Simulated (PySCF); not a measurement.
A molecule has these computed properties:

- highest occupied level (PBE0/def2-TZVPD, PySCF; gas phase, geometry B3LYP-D3(BJ)/def2-TZVP): -6.80 eV
- highest occupied level (ωB97X/def2-TZVPD, PySCF; gas phase, geometry B3LYP-D3(BJ)/def2-TZVP): -8.88 eV
- dipole moment (PBE0/def2-TZVPD, PySCF; gas phase, geometry B3LYP-D3(BJ)/def2-TZVP): 2.55 D
- orbital gap (ωB97X/def2-TZVPD, PySCF; gas phase, geometry B3LYP-D3(BJ)/def2-TZVP): 7.46 eV
- mean static polarisability (PBE0/def2-TZVPD, PySCF; gas phase, geometry B3LYP-D3(BJ)/def2-TZVP): 85.6 bohr³
- orbital gap (PBE0/def2-TZVPD, PySCF; gas phase, geometry B3LYP-D3(BJ)/def2-TZVP): 3.59 eV
- dipole moment (ωB97X/def2-TZVPD, PySCF; gas phase, geometry B3LYP-D3(BJ)/def2-TZVP): 2.73 D
- mean static polarisability (ωB97X/def2-TZVPD, PySCF; gas phase, geometry B3LYP-D3(BJ)/def2-TZVP): 85.1 bohr³

Q: Identify it.
A. H3Sn (SMILES [SnH3], multiplicity 2)
B. HISn (SMILES [SnH][I])
C. HGeI (SMILES [GeH][I])
D. HOSn+ (SMILES [OH+]=[Sn])

A: B, HISn (SMILES [SnH][I]). The others differ: HGeI (SMILES [GeH][I]) has dipole moment 1.73 D (ωB97X/def2-TZVPD, PySCF; gas phase, geometry PBE-D3(BJ)/def2-TZVP) and mean static polarisability 74.1 bohr³ (ωB97X/def2-TZVPD, PySCF; gas phase, geometry PBE-D3(BJ)/def2-TZVP); HOSn+ (SMILES [OH+]=[Sn]) has mean static polarisability 30.8 bohr³ (ωB97X/def2-TZVPD, PySCF) and highest occupied level -17.86 eV (ωB97X/def2-TZVPD, PySCF); H3Sn (SMILES [SnH3], multiplicity 2) has dipole moment 0.32 D (ωB97X/def2-TZVPD, PySCF; gas phase, geometry B3LYP-D3(BJ)/def2-TZVPD) and dipole moment 0.35 D (PBE0/def2-TZVPD, PySCF; gas phase, geometry B3LYP-D3(BJ)/def2-TZVPD).
